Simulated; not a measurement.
A starting guess for MoW:

```xyz
4
Lattice="4.5312 0.0000 0.0000 0.0000 2.9993 0.0000 0.0000 0.0000 4.6254" Properties=species:S:1:pos:R:3 pbc="T T T"
Mo     1.1328     0.0000     3.7558
Mo     3.3984     0.0000     0.8696
W      1.1328     1.4996     1.4477
W      3.3984     1.4996     3.1776
```

**Question.** What pressure and largest force component does DFT-PBEsol with PAW potentials find here?

**Answer.** 0.0 GPa and 1.37 eV/Å.

**Question.** Cell and atoms are relaxed under the start's symmetry. What changes?

**Answer.** The volume shrinks by 1.3 % and the energy changes by -411 meV/atom; space group P4/mmm (from Pmma), and within a looser tolerance Pm-3m, the cubic CsCl type. Structure at the end of this first relaxation, on a coarse k-mesh:
```xyz
4
Lattice="4.4429 0.0000 0.0000 0.0000 3.1434 0.0000 0.0000 0.0000 4.4429" Properties=species:S:1:pos:R:3 pbc="T T T"
Mo     1.1107     0.0000     3.3322
Mo     3.3322     0.0000     1.1107
W      1.1107     1.5717     1.1107
W      3.3322     1.5717     3.3322
```

The start of the workflow was typed in or built on a structure type; neither database checked (COD, Materials Project) lists it. Its standing as an ambient phase is unchecked. The PBEsol relaxation kept the symmetry of its start; whether a distortion lowers the energy is not shown. No spin polarisation was allowed. Scalar-relativistic: spin–orbit coupling is off unless named, which matters more the heavier the elements.

Potentials: the earlier of the program's two PAW sets. The files were generated under PBE; for other functionals the program regenerates the frozen cores, and for LDA and PBEsol the local potential too.
